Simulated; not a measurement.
## ²⁰⁹Bi NMR of the central transition in Bi4Te3 at a changed volume

Cell: a COD entry, relaxed with PBE at fixed cell and then changed (volume scaled by 0.98, ions relaxed).

Space group R-3m:H (No. 166); a = 4.4211, c = 41.6069 Å, γ = 120.00°.

| site | Wyckoff | site symmetry | x | y | z |
| --- | --- | --- | --- | --- | --- |
| Bi1 | 6c | 3m | 0.0000 | 0.0000 | 0.7144 |
| Bi3 | 6c | 3m | 0.0000 | 0.0000 | 0.1465 |
| Te5 | 3a | -3m | 0.0000 | 0.0000 | 0.0000 |
| Te6 | 6c | 3m | 0.0000 | 0.0000 | 0.4225 |

One atom of each set is listed; the run and its k-mesh use a cell of 7 atoms with edges of 14.10, 14.10, 14.10 Å.

The numbers come from a DFT calculation (PBE, plane waves and PAW, scalar-relativistic, 420 eV cutoff, Γ-centred 12×12×12 k-points, Fermi–Dirac smearing 0.05 eV).

²⁰⁹Bi has I = 9/2 and Q = -516.0 mb (Pyykkö 2018); at 35.2 T its Larmor frequency is ν₀ = 245.1 MHz (from the bare nuclear moment; shielding lowers the observed one by a per cent or two). Only the quadrupole interaction is simulated: positions count from each site's isotropic chemical shift, and shift anisotropy, dipolar and J coupling are left out.

Task: Simulate the second-order pattern (static powder, Gaussian broadening 5 kHz) of site Bi3 (3 Bi at 3.06 Å, 3 Te at 3.49 Å).

Result: The calculation gives C_Q = -76.7 MHz and η = 0.00, so ν_Q = 3.20 MHz and the centre of gravity lies at -136 ppm (-33.3 kHz).

(offset (kHz), height): (-121.9, 0), (-115.6, 15), (-109.3, 100), (-103.0, 63), (-96.7, 46), (-90.4, 38), (-84.1, 34), (-77.8, 31), (-71.5, 29), (-65.2, 28), (-58.9, 26), (-52.6, 25), (-46.4, 25), (-40.1, 24), (-33.8, 23), (-27.5, 24), (-21.2, 23), (-14.9, 23), (-8.6, 23), (-2.3, 22), (4.0, 18), (10.3, 19), (16.6, 20), (22.9, 21), (29.2, 22), (35.5, 24), (41.8, 27), (48.1, 32), (54.4, 44), (60.7, 71), (67.0, 10), (73.3, 0)

An axis of threefold or higher order runs through Bi3, so V_zz lies along it and η is zero.

Spin–orbit coupling is left out, which by the program's warning shifts gradients at and beside heavy atoms such as Bi by some per cent, and by up to a factor of two. Newer work puts Q(²⁰⁹Bi) near −420 mb, which would lower these couplings by about a fifth. With a gap of 0.15 eV under a smearing of 0.05 eV the band edges are partly filled, so small gradients can hang on the smearing and the k-mesh.

Timing: the run behind this (7 atoms in its input) needed 6.4 min (wall time) on one thread of Intel Xeon Platinum 8259CL (Skylake/Cascade Lake), with a peak memory of 2.3 GiB. Command: `dft run input.yaml --threads 1 --pin off --max-ram 3072MiB --backend cpu --events-out ev --progress --plain --runs-dir out`. The host was shared with other jobs. The program was a development build.
